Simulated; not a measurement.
Cu3Au (Cu3Au type)

```yaml
crystal:
  lattice:
    - [3.73478, 0.00000, 0.00000]
    - [0.00000, 3.73478, 0.00000]
    - [0.00000, 0.00000, 3.73478]
  atoms:
    - { symbol: Cu, position: [0.00000, 0.50000, 0.50000] }
    - { symbol: Cu, position: [0.50000, 0.00000, 0.50000] }
    - { symbol: Cu, position: [0.50000, 0.50000, 0.00000] }
    - { symbol: Au, position: [0.00000, 0.00000, 0.00000] }
```

Two coordinates are scanned: the volume, and the ratio of the stretch along z (the conventional c axis) to the stretch across it. Atoms keep their fractional coordinates.

Computed with r2SCAN (plane waves to 500 eV, PAW, scalar-relativistic). k mesh 13×13×13 (Γ-centred), Fermi-Dirac smearing 0.05 eV. The energy includes the smearing's −TS. With partly filled bands, the response to shear is sensitive to the k mesh, so small differences along c/a are uncertain. Cu3Au is run without spin polarisation. Cu3Au was relaxed with its symmetry unable to fall. Spin-orbit coupling is left out, though Au is heavy. ΔE is measured from the relaxed starting cell.

### Question
What ΔE (eV/atom) does the calculation give at all points of the grid V/V₀ = 0.920, 0.960, 1.000, 1.040, 1.080 by (c/a)/(c/a)₀ = 0.880, 0.940, 1.000, 1.060, 1.120?

### Answer
ΔE (eV/atom), with V/V₀ across and (c/a)/(c/a)₀ down:

```csv
(c/a)/(c/a)₀ \ V/V₀,0.920,0.960,1.000,1.040,1.080
0.880,0.074,0.033,0.020,0.028,0.053
0.940,0.057,0.018,0.006,0.015,0.041
1.000,0.050,0.011,0.000,0.010,0.036
1.060,0.058,0.019,0.007,0.016,0.041
1.120,0.084,0.042,0.028,0.035,0.059
```

(Under strain, the slope of the energy per volume gives the stress and its curvature an elastic modulus.)
